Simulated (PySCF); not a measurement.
## What different calculations give for CH4Al (SMILES [CH3][AlH], multiplicity 2)

```csv
quantity,value,level,conditions
dipole moment,0.70 D,"PBE/def2-TZVPD, PySCF",[1]
dipole moment,0.70 D,"r2SCAN/def2-TZVPD, PySCF",[1]
dipole moment,0.68 D,"ωB97X/def2-TZVPD, PySCF",[1]
mean static polarisability,58.0 bohr³,"PBE/def2-TZVPD, PySCF",[1]
mean static polarisability,56.1 bohr³,"r2SCAN/def2-TZVPD, PySCF",[1]
mean static polarisability,54.8 bohr³,"ωB97X/def2-TZVPD, PySCF",[1]
```

[1] gas phase, geometry ωB97X-D3(BJ)/def2-TZVP.

Levels differ between rows, so values are not all on one footing.
